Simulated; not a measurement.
As:
```yaml
crystal:
  lattice:
    - [3.67783, 0.00000, 0.00000]
    - [0.00000, 4.77506, 0.00000]
    - [0.00000, 0.00000, 31.00000]
  atoms:
    - { symbol: As, position: [0.00000, 0.92788, 0.53860] }
    - { symbol: As, position: [0.50000, 0.42788, 0.46140] }
    - { symbol: As, position: [0.50000, 0.57212, 0.53860] }
    - { symbol: As, position: [0.00000, 0.07212, 0.46140] }
```
The layer is periodic in x and y and isolated along z.

Relaxed with PBE.

Question: Tabulate the total density of states from DFT-PBE with PAW potentials.

Answer: States/eV per cell of 4 atoms, means over 0.25 eV bins, energy of the bin centre from the valence-band maximum.

| E (eV) | total |
|---|---|
| -7.85 | 0.70 |
| -7.60 | 0.62 |
| -7.35 | 0.56 |
| -7.10 | 0.49 |
| -6.85 | 0.45 |
| -6.60 | 0.38 |
| -6.35 | 0.35 |
| -6.10 | 0.03 |
| -5.85 | 0.00 |
| -5.60 | 0.00 |
| -5.35 | 0.00 |
| -5.10 | 0.00 |
| -4.85 | 0.55 |
| -4.60 | 1.94 |
| -4.35 | 2.36 |
| -4.10 | 2.52 |
| -3.85 | 3.75 |
| -3.60 | 3.45 |
| -3.35 | 1.74 |
| -3.10 | 2.04 |
| -2.85 | 2.74 |
| -2.60 | 3.10 |
| -2.35 | 3.20 |
| -2.10 | 1.84 |
| -1.85 | 1.87 |
| -1.60 | 3.41 |
| -1.35 | 4.19 |
| -1.10 | 4.48 |
| -0.85 | 1.68 |
| -0.60 | 1.63 |
| -0.35 | 1.05 |
| -0.10 | 0.45 |
| 0.15 | 0.00 |
| 0.40 | 0.00 |
| 0.65 | 0.00 |
| 0.90 | 0.28 |
| 1.15 | 1.80 |
| 1.40 | 2.41 |
| 1.65 | 2.71 |
| 1.90 | 2.81 |
| 2.15 | 3.02 |
| 2.40 | 4.26 |
| 2.65 | 3.65 |
| 2.90 | 3.97 |
| 3.15 | 3.26 |
| 3.40 | 2.73 |
| 3.65 | 2.74 |
| 3.90 | 2.15 |
| 4.15 | 2.71 |
| 4.40 | 3.63 |

Space group Pmna (puckered, black-phosphorus type, not polar). The layer was typed in or built on a layer type; whether it exists free-standing was not checked. The PBE relaxation kept the symmetry of its start; its stability against distortions is not shown here. Scalar-relativistic: spin–orbit coupling is off unless named, which matters more the heavier the elements.

Potentials: the later of the program's two PAW sets.
